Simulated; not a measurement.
# Energy ranking of Mg2Al structures

Method: DFT PBE, scalar-relativistic, plane waves, PAW. Settings: cutoff 420 eV, Γ-centred meshes spaced at most about 0.3 Å⁻¹, and about 0.25 Å⁻¹ or finer for metals (2π included), Gaussian smearing. No spin polarisation.

The zero of energy is the elements' standard structures at the same level; no fitted shifts are applied.

All energies are static (0 K, no zero-point motion). Larger cells and other orderings weren't all tried, so the list isn't exhaustive. The k mesh leaves some 4 meV/atom of noise in the energy of each metallic cell.

Invented guesses were relaxed alike, and ends that match in structure were merged. ΔE counts from the first row. Coordination counts all near atoms (those within 1.25 times the shortest distance at each site; a plus sign parts nearer from farther groups). The ends were matched against large subsets of the Crystallography Open Database and the Materials Project, so a missing match doesn't prove that a structure is unreported.

| # | reached from | type and space group | atoms | Å³/atom | coordination | ΔE (meV/atom) | gap on mesh (eV) | in databases |
| --- | --- | --- | --- | --- | --- | --- | --- | --- |
| 1 | 2H molybdenite type (P6_3/mmc) | 2H molybdenite, P6_3/mmc (No. 194) | 6 | 20.6 | Mg 12, Al 12 | 0 | 0.00 | no match |
| 2 | ThCu2 type (P6/mmm) | P6/mmm (No. 191) | 3 | 20.6 | Mg 11, Al 14 | 91 | 0.00 | no match |
| 3 | random cell | fluorite, Fm-3m (No. 225) | 3 | 24.5 | Mg 4+6, Al 8 | 96 | 0.00 | no match |

The lowest: Space group P6_3/mmc (No. 194), hexagonal, a = 3.088 Å, c = 14.975 Å. Mg has 3 Al at 3.00 Å and 9 Mg at 3.09–3.20 Å; Al is surrounded by 6 Mg at 3.00 Å and 6 Al at 3.09 Å. Its energy over the elements is +0.04 eV/atom. The separate elements lie lower, so it is unstable against them. An observed structure of this formula, if there is one, may be missing.

```yaml
crystal:
  lattice:
    - [3.08761, 0.00000, 0.00000]
    - [-1.54381, 2.67395, 0.00000]
    - [0.00000, 0.00000, 14.97544]
  atoms:
    - { symbol: Mg, position: [0.33333, 0.66667, 0.58877] }
    - { symbol: Mg, position: [0.66667, 0.33333, 0.08877] }
    - { symbol: Mg, position: [0.33333, 0.66667, 0.91123] }
    - { symbol: Mg, position: [0.66667, 0.33333, 0.41123] }
    - { symbol: Al, position: [0.33333, 0.66667, 0.25000] }
    - { symbol: Al, position: [0.66667, 0.33333, 0.75000] }
```

The second: Space group P6/mmm (No. 191), hexagonal, a = 4.919 Å, c = 2.952 Å. Around Mg lie 5 Mg at 2.84–2.95 Å and 6 Al at 3.20 Å; Al is surrounded by 2 Al at 2.95 Å and 12 Mg at 3.20 Å. Counting all near atoms, the first has Mg 12, Al 12 and the second has Mg 11, Al 14. Cells relaxed within their symmetry can be saddle points.

```
CELL_PARAMETERS angstrom
4.91936 0.00000 0.00000
-2.45968 4.26029 0.00000
0.00000 0.00000 2.95190
ATOMIC_POSITIONS crystal
Mg 0.33333 0.66667 0.50000
Mg 0.66667 0.33333 0.50000
Al 0.00000 0.00000 0.00000
```

Some types were kept out of the candidates beforehand, so the set may lack a known form.
